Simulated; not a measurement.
# Relaxing Ir$_{2}$C

Computed with DFT PBEsol, scalar-relativistic, plane waves, PAW. (420 eV cutoff, 8×8×12 k-mesh, Gaussian smearing of 0.10 eV, no spin polarisation)

What was changed in Co2C: Co → Ir on all its sites, cell and atoms relaxed.

Spin–orbit coupling is left out, which can shift energies with elements as heavy as these.

Command:

```bash
dft run input.yaml --threads 1 --pin off --max-ram 2560MiB --backend cpu --events-out ev --progress --plain --runs-dir out
```

Input:

```yaml
crystal:
  lattice:
    - [4.819896437, 0.0, 0.0]
    - [0.0, 4.6562874963, 0.0]
    - [0.0, 0.0, 3.1751585768]
  atoms:
    - { symbol: Ir, position: [0.7455829599, 0.650931361, 0.0] }
    - { symbol: Ir, position: [0.2455829599, 0.849068639, 0.5] }
    - { symbol: Ir, position: [0.2544170401, 0.349068639, 0.0] }
    - { symbol: Ir, position: [0.7544170401, 0.150931361, 0.5] }
    - { symbol: C, position: [0.0, 0.0, 0.0] }
    - { symbol: C, position: [0.5, 0.5, 0.5] }
basis:
  ecutwfc: 420
kpoints:
  mp_grid: { grid: [8, 8, 12] }
hamiltonian:
  xc: pbesol
scf:
  occupations: { method: gaussian, width: 0.1 }
output:
  forces: true
  stress: true
  eigenvalues: true
relax:
  adjacent_minimum: "off"
  f_tol: 0.01
  max_steps: 60
  cell: { stress_tol: 0.1 }
```

F is the free energy. Steps run on the plane waves of an earlier cell, but the last one, and at times one on the way, on a freshly chosen basis, so a repeated geometry can differ a little in energy.

Steps:

```tsv
step	F − F(1) (eV)	largest force component (eV/Å)	V (Å³/atom)	P (GPa)
1	0.0000	0.116	11.877	0.47
2	-0.0024	0.032	11.886	-0.15
3	-0.0028	0.023	11.885	-0.04
4	-0.0028	0.004	11.860	0.74
5	-0.0030	0.005	11.885	0.00
6	-0.0031	0.005	11.885	0.00
```

Relaxed structure:

```yaml
crystal:
  lattice:
    - [4.80723, 0.00000, 0.00000]
    - [0.00000, 4.67830, 0.00000]
    - [0.00000, 0.00000, 3.17091]
  atoms:
    - { symbol: Ir, position: [0.74698, 0.65226, 0.00000] }
    - { symbol: Ir, position: [0.24698, 0.84774, 0.50000] }
    - { symbol: Ir, position: [0.25302, 0.34774, 0.00000] }
    - { symbol: Ir, position: [0.75302, 0.15226, 0.50000] }
    - { symbol: C, position: [0.00000, 0.00000, 0.00000] }
    - { symbol: C, position: [0.50000, 0.50000, 0.50000] }
```

Symmetry: Pnnm, No. 58, orthorhombic system. The conventional cell has a = 4.678 Å, b = 4.807 Å, c = 3.171 Å, α = 90.00°, β = 90.00°, γ = 90.00°. Ir (site symmetry m) has 3 C at 2.03 to 2.10 Å as nearest neighbours. C (site symmetry 2/m) has 6 Ir at 2.03 to 2.10 Å as nearest neighbours.

The run converged. Time: 3.4 min on 1 thread of Arm Neoverse V1, on a shared host, peak memory 0.62 GiB.